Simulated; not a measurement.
GaSe:
```xyz
16
Lattice="3.7127 0.0000 0.0000 -1.8563 3.2153 0.0000 0.0000 0.0000 31.3815" Properties=species:S:1:pos:R:3 pbc="T T T"
Ga     0.0000     2.1435     6.6614
Ga     1.8563     1.0718    22.3522
Ga     0.0000     0.0000    16.9330
Ga     0.0000     0.0000     1.2422
Ga     0.0000     2.1435     9.0654
Ga     1.8563     1.0718    24.7562
Ga     0.0000     0.0000    30.2199
Ga     0.0000     0.0000    14.5291
Se     0.0000     0.0000    21.1913
Se     0.0000     0.0000     5.5006
Se     1.8563     1.0718    29.0580
Se     0.0000     2.1435    13.3673
Se     1.8563     1.0718     2.4046
Se     0.0000     2.1435    18.0953
Se     0.0000     0.0000    10.2278
Se     0.0000     0.0000    25.9185
```

Relaxed with LDA. Special points in fractions of this cell's reciprocal vectors: Γ (0.000, 0.000, 0.000); M (0.500, 0.000, 0.000); K (0.333, 0.333, 0.000); A (0.000, 0.000, 0.500); L (0.500, 0.000, 0.500); H (0.333, 0.333, 0.500).

Problem. List the band energies nearest the valence-band maximum at these points for LDA in a plane-wave PAW code.

Solution. In eV from the valence-band maximum; about four levels below and three above (degenerate sets whole), none deeper than 8.9 eV; points with the same levels are listed once.

| k | below | above |
|---|---|---|
| Γ | -1.26 -1.26 -1.01 -0.99 0.00 | 0.82 1.50 1.53 |
| M | -2.48 -2.41 -2.12 -2.06 | 0.90 0.97 1.29 |
| K | -2.41 -2.29 -2.29 -2.08 | 1.31 1.31 1.65 1.65 |
| A | -1.27 -1.27 -1.27 -1.27 -0.38 -0.38 | 1.12 1.12 1.78 1.78 |
| L | -2.39 -2.39 -2.11 -2.11 | 1.00 1.00 1.11 1.11 |
| H | -2.29 -2.29 -2.18 -2.18 | 1.31 1.31 1.66 1.66 |

Space group P6_3mc. The workflow started from a Materials Project entry (that database holds measured and hypothetical structures alike); the Crystallography Open Database files this formula in space group No. 186, but the cells were not matched. It is not the phase usual at ambient conditions (space group No. 194). Symmetry was held in the LDA relaxation; its stability against distortions is not shown here. A crystal of weakly bound layers computed without a dispersion correction: the cell and the soft elastic constants depend strongly on that. Spin–orbit coupling is left out wherever it is not named.

Potentials: the later of the program's two PAW sets.
